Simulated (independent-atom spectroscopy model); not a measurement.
Calculated: angle-resolved photoelectron peak ratio of a uniform film on a substrate, with effective attenuation lengths from TPP-2M inelastic mean free paths (nominal band gaps) corrected for elastic scattering by the single-scattering albedo, Dirac-Hartree-Slater cross sections, magic-angle geometry in the dipole approximation. Angles are from the surface normal. Film CaF₂ (2.95 g/cm³) on InP (4.81 g/cm³), photon energy 1486.7 eV, peaks F 1s (film) and In 3d5/2 (substrate).

Attenuation lengths: 2.15 nm for the film peak in the film, 2.69 nm for the substrate peak in the film and 1.98 nm in the substrate.

Problem. The model is R = R∞·[1 − exp(−d/(L_f cos θ))]/exp(−d/(L_s cos θ)), with L_f and L_s the lengths of the film and substrate peaks in the film, and R∞ = 0.8399 the ratio of the two bulk signals. How thick is the film?

```csv
emission angle (°),film/substrate ratio
0,1.07
10,1.09
20,1.16
30,1.31
40,1.56
45,1.76
50,2.04
55,2.46
```

Solution. d = 2.0 nm. At normal emission 1 − exp(−d/L_f) = 0.606 and exp(−d/L_s) = 0.476, which gives R ≈ 1.07.
